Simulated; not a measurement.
## Is this TePtSe structure stable?

It was reached by relaxing an invented guess, and it needn't be the stable form of this composition.

Computed with DFT PBE, scalar-relativistic, plane waves, PAW. Settings of the last relaxation (3-atom cell): 420 eV, 12×12×10 k points, Gaussian smearing of 0.10 eV, no spin polarisation.

```xyz
3
Lattice="3.9528 0.0000 0.0000 -1.9764 3.4232 0.0000 0.0000 0.0000 5.2371" Properties=species:S:1:pos:R:3 pbc="T T T"
Te    0.0000    2.2821    0.4003
Pt    0.0000    0.0000    1.7892
Se    1.9764    1.1411    3.0476
```

Energies over the elements count from the elements' standard structures at the same level, with no fitted energy shifts.

Question: These tests were run: energy against the elements; phonons on a 2×2×1 q mesh; elastic tensor. What do they show?

Answer:

| test | result |
| --- | --- |
| energy against the elements | −0.37 eV/atom |
| phonons on a 2×2×1 q mesh | no imaginary mode on the mesh, but the interpolation dips to 17i cm⁻¹ between its points |
| elastic tensor | least eigenvalue 16 GPa |

It fails none of these tests outright. Whether a mixture of other phases lies lower isn't tested here. 

No dispersion correction is applied, so the spacing and binding between layers, chains or molecules are poorly described. Spin–orbit coupling, which can matter for Pt and Te, is left out. The reference forms of Se and Te are held partly by dispersion forces, which this level lacks. The run for the phonons used a 12×12×10 k mesh and Fermi–Dirac smearing of 0.15 eV. The run for the elastic tensor used a 12×12×10 k mesh and Fermi–Dirac smearing of 0.15 eV.

Wall time of the runs, where recorded: PBE single point (3 runs, 3 atoms), 2.2 to 7.9 s each; PBE cell relaxation (3 atoms), 57 s; PBE elastic-constant run (3 atoms), 16 min; PBE phonon run, 17 min. They ran on one thread of Intel Xeon 6975P-C (Granite Rapids). Launch command: `dft run input.yaml --threads 1 --pin off --max-ram 2560MiB --backend cpu --events-out ev --progress --plain --runs-dir out`. This isn't a like-for-like benchmark. The hosts were shared, so the times are rough. The program was a development build.
